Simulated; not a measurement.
### Question
Monolayer Cr₂F₂N (M2XT2 MXene (fcc sites)-type, C2/m in the vacuum cell, 10 atoms) is relaxed with DFT-PBE with PAW potentials. What in-plane lattice and thickness result?

### Answer
a = 3.020 Å, b = 5.306 Å; 4.51 Å between the outermost nuclei.

Electronic character: metallic. Work function: 5.02 eV. Magnetic order: antiferromagnetic. Net moment: 0.00 μB per atom.

The layer was typed in or built on a layer type; whether it exists free-standing was not checked. The PBE relaxation kept the symmetry of its start, as lowered by the spin order; its stability against distortions is not shown here. The final state is antiferromagnetic, chosen from 4 collinear starts compared on coarse meshes (ties went to the first, and starts can fall back to one state), not a proven ground state. The program gave a warning on the electronic state, which may not be the lowest. No Hubbard U is applied. The compound may be a true metal, but semilocal functionals without U, or a wrong spin order, can also close a gap.

Potentials: the later of the program's two PAW sets.
